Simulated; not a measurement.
Problem. ScAu (CsCl type, Pm-3m) is relaxed with the unnamed program at the PBE level (PAW). What lattice parameters of the conventional cell result?

Solution. a = 3.406 Å.

The workflow started from a Materials Project entry (that database holds measured and hypothetical structures alike); the Crystallography Open Database files this formula in space group No. 221, but the cells were not matched. Whether it is the stable phase at ambient conditions was not checked. The cell was relaxed with PBE under the symmetry of its start; whether a distortion lowers the energy is not shown. The run is not spin-polarised. Spin–orbit coupling is left out wherever it is not named.

Potentials: the later of the program's two PAW sets.
